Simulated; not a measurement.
Q: Free-standing sheets of Bi2Te3, quintuple layer layer and SnSe2, 1T layer are relaxed with LDA (plane waves, PAW). Aligned at the vacuum level, what band offsets and what type of junction result?

A: Bi2Te3: VBM -5.56, CBM -4.62 eV; SnSe2: VBM -6.12, CBM -5.44 eV. Valence offset 0.56 eV (Bi2Te3 higher), conduction offset 0.82 eV (SnSe2 lower): type II (staggered).

Mismatch of the primitive lattice constants: 4.311 against 3.769 Å, 14.4 %.

Natural alignment of Kohn–Sham levels: no interface dipole, strain or quasiparticle shift.

All cells were relaxed under the symmetry of their starts (and spin orders); stability against distortions was not tested throughout. Spin–orbit coupling is off. It strongly narrows the gap of Bi2Te3, and SnSe2's CBM lies only just above Bi2Te3's VBM here, so the offsets would change with it and the junction could become type III (broken gap).

Potentials: the later of the program's two PAW sets.

Edges and masses are those of Kohn–Sham bands, whose gap is no quasiparticle gap.
